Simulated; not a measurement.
Q: Monolayer VGe2P4 (MA2Z4 (prismatic core, outer Z over the empty site)-type, P-6m2 in the vacuum cell, 7 atoms) is relaxed with r²SCAN+D4 in a plane-wave PAW code. What in-plane lattice and thickness result?

A: a = 3.540 Å; 9.39 Å between the outermost nuclei.

Electronic character: a small gap of about 0.08 eV on the 24×24 k-mesh, comparable to the smearing width of 0.05 eV. Vacuum level minus Fermi level: 5.63 eV. Magnetic order: ferromagnetic. Net moment: 0.14 μB per atom. Bader charges: P -0.84 to -0.53, Ge +0.71, V +1.32 e.

The layer was typed in or built on a layer type; whether it exists free-standing was not checked. The cell was relaxed with r²SCAN+D4 under the symmetry of its start; whether a distortion lowers the energy is not shown. The final state is ferromagnetic, the only order run, not a proven ground state. The cell computed holds one magnetic atom, so no antiferromagnetic order was within reach. Other orbital occupations within this spin state were not tried. Semilocal functionals tend to underestimate gaps, and so small a gap may also change with spin–orbit coupling. Scalar-relativistic: spin–orbit coupling is off unless named, which matters more the heavier the elements.

Potentials: the later of the program's two PAW sets.
